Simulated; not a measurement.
Relaxation of RhSe

Level of theory: DFT PBE, scalar-relativistic, plane waves, PAW. Run with 420 eV cutoff, 12×12×8 k-mesh, Gaussian smearing of 0.10 eV, no spin polarisation.

What was changed in CoO: Co → Rh, O → Se on all its sites, cell and atoms relaxed.

Command:

```bash
dft run input.yaml --threads 1 --pin off --max-ram 2560MiB --backend cpu --events-out ev --progress --plain --runs-dir out
```

Input:

```yaml
crystal:
  lattice:
    - [3.8812572176, 0.0, 0.0]
    - [-1.9406286088, 3.3612673491, 0.0]
    - [0.0, 0.0, 6.4804335268]
  atoms:
    - { symbol: Rh, position: [0.0, 0.0, 0.0071360793] }
    - { symbol: Rh, position: [0.3333333333, 0.6666666667, 0.5071361011] }
    - { symbol: Se, position: [0.0, 0.0, 0.3678642994] }
    - { symbol: Se, position: [0.3333333333, 0.6666666667, 0.8678645202] }
basis:
  ecutwfc: 420
kpoints:
  mp_grid: { grid: [12, 12, 8] }
hamiltonian:
  xc: pbe
scf:
  occupations: { method: gaussian, width: 0.1 }
output:
  forces: true
  stress: true
  eigenvalues: true
relax:
  adjacent_minimum: "off"
  f_tol: 0.01
  max_steps: 60
  cell: { stress_tol: 0.1 }
```

F is the free energy. Steps run on the plane waves of an earlier cell, but the last one, and at times one on the way, on a freshly chosen basis, so a repeated geometry can differ a little in energy.

Steps:

```csv
step,F − F(1) (eV),largest force component (eV/Å),V (Å³/atom),P (GPa)
1,0.0000,0.654,21.136,2.00
2,-0.0501,0.224,21.475,0.00
3,-0.0703,0.023,21.430,-0.05
4,-0.0941,0.046,21.299,-0.61
5,-0.1206,0.031,20.946,-0.44
6,-0.1430,0.152,20.493,-1.21
7,-0.1477,0.002,20.183,0.00
8,-0.1473,0.029,20.269,0.31
9,-0.1481,0.002,20.249,0.00
10,-0.1671,0.006,20.249,0.44
11,-0.1706,0.037,20.270,-0.17
12,-0.1710,0.002,20.226,0.02
13,-0.1710,0.002,20.226,0.02
```

Relaxed structure:

```
CELL_PARAMETERS angstrom
3.48975 0.00000 0.00000
-1.74487 3.02221 0.00000
0.00000 0.00000 7.67106
ATOMIC_POSITIONS crystal
Rh 0.00000 0.00000 0.01966
Rh 0.33333 0.66667 0.51966
Se 0.00000 0.00000 0.35534
Se 0.33333 0.66667 0.85534
```

It takes space group P6_3mc (No. 186, hexagonal). Conventional cell: a = 3.490 Å, b = 3.490 Å, c = 7.671 Å, α = 90.00°, β = 90.00°, γ = 120.00°. Around Rh (site symmetry 3m) lie 4 Se at 2.38 to 2.58 Å. Se (site symmetry 3m) is surrounded by 4 Rh at 2.38 to 2.58 Å.

The run converged. Time: 6.9 min on 1 thread of Arm Neoverse V1 (shared host), peak memory 0.53 GiB.